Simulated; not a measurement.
Question: MgRh (CsCl type, Pm-3m) is relaxed with the unnamed program at the r²SCAN level (PAW). What lattice parameters of the conventional cell result?

Answer: a = 3.091 Å.

The workflow started from an entry of the Crystallography Open Database (COD). Whether it is the stable phase at ambient conditions was not checked. The r²SCAN relaxation kept the symmetry of its start; its stability against distortions is not shown here. The run is not spin-polarised.

Potentials: the later of the program's two PAW sets.
